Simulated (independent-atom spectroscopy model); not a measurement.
## K₂H₆Pt: neutron scattering length density

Material: K₂H₆Pt, density 3.466 g/cm³ (from a DFT-relaxed cell). Calculated from tabulated bound coherent scattering lengths (real part) and cross sections, with absorption scaled as 1/v; nuclear scattering only.

Wavelength 4.75 Å, hydrogen as the natural mixture.

* Scattering length density: -0.411 × 10⁻⁶ Å⁻²
* Critical q: none (negative SLD)
* Absorption coefficient: 0.326 cm⁻¹
* Incoherent coefficient: 3.60 cm⁻¹
* N × coherent cross section (no crystal structure): 0.191 cm⁻¹
* 1/e length, absorption and incoherent: 2.55 mm
* X-ray scattering length density at Cu Kα (rₑNΣf₁, Henke): 25.0 × 10⁻⁶ Å⁻²
